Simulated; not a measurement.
Al2O3:
```
Al2O3
1.0
    2.40394     1.38792     4.37421
   -2.40394     1.38792     4.37421
    0.00000    -2.77583     4.37421
Al O
4 6
Direct
  0.14789   0.14789   0.14789
  0.85211   0.85211   0.85211
  0.35211   0.35211   0.35211
  0.64789   0.64789   0.64789
  0.94385   0.55615   0.25000
  0.05615   0.44385   0.75000
  0.25000   0.94385   0.55615
  0.75000   0.05615   0.44385
  0.55615   0.25000   0.94385
  0.44385   0.75000   0.05615
```

Relaxed with PBE. Special points in fractions of this cell's reciprocal vectors: Γ (0.000, 0.000, 0.000); T (0.500, 0.500, 0.500); H2 (0.766, 0.234, 0.500); H0 (0.500, -0.234, 0.234); L (0.500, 0.000, 0.000); S0 (0.367, -0.367, 0.000); S2 (0.633, 0.000, 0.367); F (0.500, 0.000, 0.500).

**Question.** List the band energies nearest the valence-band maximum at these points for PBE in a plane-wave PAW code.

**Answer.** In eV from the valence-band maximum; about four levels below and three above (degenerate sets whole), none deeper than 8.9 eV; points with the same levels are listed once.

```csv
k,below,above
Γ,-0.46 -0.46 -0.03 -0.03 0.00,5.86 8.94 10.40
T,-0.35 -0.35 -0.35 -0.35,8.37 8.37 10.88 10.88
H2,-0.80 -0.80 -0.47 -0.47,9.43 9.43 9.84 9.84
L,-0.86 -0.86 -0.25 -0.25,9.15 9.15 9.38 9.38
S0,-0.84 -0.80 -0.52 -0.26,9.20 9.27 9.50
F,-0.96 -0.87 -0.70 -0.23,9.37 9.51 9.63
```

Space group R-3c (corundum). The cell was relaxed with PBE under the symmetry of its start.

Potentials: the earlier of the program's two PAW sets.
